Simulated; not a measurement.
An input:

Input:
```yaml
crystal:
  lattice:
    - [3.2751205558, 0.0, 0.0]
    - [-1.6375602779, 2.8363376018, 0.0]
    - [0.0, 0.0, 37.0]
  periodic: [true, true, false]
  atoms:
    - { symbol: F, position: [0.3333333333, 0.6666666667, 0.4310447901] }
    - { symbol: Hf, position: [0.6666666667, 0.3333333333, 0.4675698368] }
    - { symbol: C, position: [0.0, 0.0, 0.5] }
    - { symbol: Hf, position: [0.3333333333, 0.6666666667, 0.5324301632] }
    - { symbol: F, position: [0.6666666667, 0.3333333333, 0.5689552099] }
kpoints:
  mp_grid: { grid: [24, 24, 1] }
basis: { xc_grid: 2 }
hamiltonian:
  xc: pbe
  pseudopotentials: { kind: paw }
scf:
  occupations: { method: gaussian, width: 0.05 }
relax:
  f_tol: 0.002
  max_steps: 80
  cell: { stress_2d_tol: 0.01 }
output:
  eigenvalues: true
```

Question: How many symmetry operations and irreducible k-points will the run report?

Answer: 12 operations, 61 of 576 k-points.

Question: With a cutoff of 420 eV, how many plane waves at Γ?

Answer: 6867.

It took very roughly 5 core-minutes on shared server cores.

Space group P-3m1 (M2XT2 MXene (fcc sites)-type). The layer was typed in or built on a layer type; whether it exists free-standing was not checked. The PBE relaxation kept the symmetry of its start; its stability against distortions is not shown here. No spin polarisation was allowed. Spin–orbit coupling is left out wherever it is not named.

Potentials: the later of the program's two PAW sets.

The program is a plane-wave DFT code.
